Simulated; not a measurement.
GeTe (rock salt, Fm-3m) under volume change, DFT-HSE06 with PAW potentials, scaled uniformly.

```
V (Å³/atom)  E − E(relaxed) (meV/atom)  P (GPa)  gap on the k-mesh (eV)
-----------  -------------------------  -------  ----------------------
24.240                             ___      ___                     ___
25.039                             ___      ___                     ___
25.838                             4.3     1.77                    0.35
26.637                             0.0    -0.01                    0.49
27.436                             3.9    -1.53                    0.61
28.235                            14.8    -2.82                    0.72
29.034                            31.7    -3.92                    0.83
```

Q: Some entries are withheld; supply them.

A: 
- 25.039, E − E(relaxed) (meV/atom): 18.3
- 25.039, P (GPa): 3.87
- 25.039, gap on the k-mesh (eV): 0.21
- 24.240, E − E(relaxed) (meV/atom): 43.6
- 24.240, P (GPa): 6.34
- 24.240, gap on the k-mesh (eV): 0.06

Q: What does a third-order Birch–Murnaghan fit give for V₀, B₀ and B′?

A: V₀ = 26.63 Å³/atom, B₀ = 54.8 GPa, B′ = 4.4.

This is a known high-temperature phase of the composition, computed here at zero pressure and temperature. The cell was relaxed with HSE06 under the symmetry of its start; whether a distortion lowers the energy is not shown. Scalar-relativistic: spin–orbit coupling is off unless named, which matters more the heavier the elements.

Potentials: the later of the program's two PAW sets.
